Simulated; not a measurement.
Input:

ScS:
```xyz
2
Lattice="0.0000 2.6087 2.6087 2.6087 0.0000 2.6087 2.6087 2.6087 0.0000" Properties=species:S:1:pos:R:3 pbc="T T T"
Sc     2.6087     2.6087     2.6087
S      0.0000     0.0000     0.0000
```

This is the PBE-relaxed structure.

Task: All from the unnamed program at the PBE level (PAW), unless another level is named. Estimate the electronic character.

Result: metallic (no gap).

Task: Give the formation energy from the elements (no fitted shifts).

Result: -1.89 eV/atom.

Task: Next, the density of states at the Fermi level?

Result: 0.54 states/eV per atom (mean over ±0.08 eV).

Space group Fm-3m (rock salt). The workflow started from an entry of the Crystallography Open Database (COD). Whether it is the stable phase at ambient conditions was not checked. Symmetry was held in the PBE relaxation; whether a distortion lowers the energy is not shown. The run is not spin-polarised. With an odd number of electrons in the cell and no spin polarisation, the count alone makes it a metal. The references are the lowest solids computed at this level, not always the standard phases.

Potentials: the later of the program's two PAW sets.
